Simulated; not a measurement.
Method: DFT PBE, scalar-relativistic, plane waves, PAW. Settings: cutoff 420 eV, Γ-centred meshes spaced at most about 0.3 Å⁻¹, and about 0.25 Å⁻¹ or finer for metals (2π included), Gaussian smearing. No spin polarisation.

All energies are static (0 K, no zero-point motion).

Two relaxed structures of PdBr:

A.

```yaml
crystal:
  lattice:
    - [4.37845, 0.00000, 0.00000]
    - [-2.18923, 3.79185, 0.00000]
    - [0.00000, 0.00000, 5.58323]
  atoms:
    - { symbol: Pd, position: [0.00000, 0.00000, 0.25000] }
    - { symbol: Pd, position: [0.00000, 0.00000, 0.75000] }
    - { symbol: Br, position: [0.66667, 0.33333, 0.25000] }
    - { symbol: Br, position: [0.33333, 0.66667, 0.75000] }
```

B.

```yaml
crystal:
  lattice:
    - [5.89685, 0.00000, 0.00000]
    - [0.00000, 5.89685, 0.00000]
    - [0.00000, 0.00000, 5.89685]
  atoms:
    - { symbol: Pd, position: [0.03052, 0.03052, 0.03052] }
    - { symbol: Pd, position: [0.46948, 0.96948, 0.53052] }
    - { symbol: Pd, position: [0.53052, 0.46948, 0.96948] }
    - { symbol: Pd, position: [0.96948, 0.53052, 0.46948] }
    - { symbol: Br, position: [0.76888, 0.76888, 0.76888] }
    - { symbol: Br, position: [0.73112, 0.23112, 0.26888] }
    - { symbol: Br, position: [0.26888, 0.73112, 0.23112] }
    - { symbol: Br, position: [0.23112, 0.26888, 0.73112] }
```

Question: Which form is favoured at zero pressure, and by what margin per atom?

Answer: A is lower, by 109 meV/atom. A has space group P6_3/mmc (No. 194), 23.2 Å³/atom and no gap on its mesh; B has Pd and Br ordered on diamond sites, space group P2_13 (No. 198), 25.6 Å³/atom and no gap. Counting Br atoms around Pd (those within 1.25 times the shortest such distance or 1.15 times the sum of covalent radii, 1.27 where that leaves under three), A has Pd 3 and B has Pd 4. The denser one is the lower, and pressure would at first widen the difference. In A, around Pd lie 3 Br at 2.53 Å and 2 Pd at 2.79 Å; around Br lie 3 Pd at 2.53 Å. In B, Pd has 4 Br at 2.55–2.67 Å; Br is surrounded by 4 Pd at 2.55–2.67 Å. Both come from invented guesses.

Cells relaxed within their symmetry can be saddle points.
